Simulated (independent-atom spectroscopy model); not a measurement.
Line intensities are computed for a thin foil, without absorption or detector efficiency. Only a fixed set of main lines is modelled (Kα, Kβ; from Sc Lℓ, Lη, Lα, Lβ1-4,6,15, Lγ1-3; from Gd Mα and Mβ, which are rough), and Siegbahn partners within 80 eV are merged at their weighted mean. Lines under 0.5 % are left out. Conditions: 100 keV beam, spectrum up to 10 keV.

Task: Every element of the compound shows at least one peak. Which elements are present, and in what ratio?

```
energy (keV)  relative intensity
       0.677                59.9
       0.884                 5.6
       0.907                 2.0
       1.012               100.0
       1.035                38.9
       1.107                 5.2
       2.010                89.2
       2.136                 4.0
       3.954                 3.3
       4.331                 1.1
       4.465                86.3
       4.827                38.2
       4.897                15.0
       4.994                0.75
       5.157                13.6
       5.531                 6.2
       5.804                 3.4
       8.631                80.7
       9.572                11.0
```

In this model the signal per atom, relative to the largest, is 0.599 for the peak at 0.677, 1.00 for the peak at 1.012, 0.892 for the peak at 2.010, 0.863 for the peak at 4.465.

Result: BaZnPF. Assignments: 0.677 F Kα1,2, 0.884 Zn Lℓ, 0.907 Zn Lη, 1.012 Zn Lα1,2, 1.035 Zn Lβ1, 1.107 Zn Lβ3,4, 2.010 P Kα1,2, 2.136 P Kβ1,3, 3.954 Ba Lℓ, 4.331 Ba Lη, 4.465 Ba Lα1,2, 4.827 Ba Lβ1, 4.897 Ba Lβ3,4, 4.994 Ba Lβ6, 5.157 Ba Lβ2,15, 5.531 Ba Lγ1, 5.804 Ba Lγ2,3, 8.631 Zn Kα1,2, 9.572 Zn Kβ1,3. Intensity over signal per atom gives F 59.9/0.599 ≈ 100, Zn 100.0/1.00 ≈ 100, P 89.2/0.892 ≈ 100, Ba 86.3/0.863 ≈ 100, in the ratio 1 : 1 : 1 : 1.
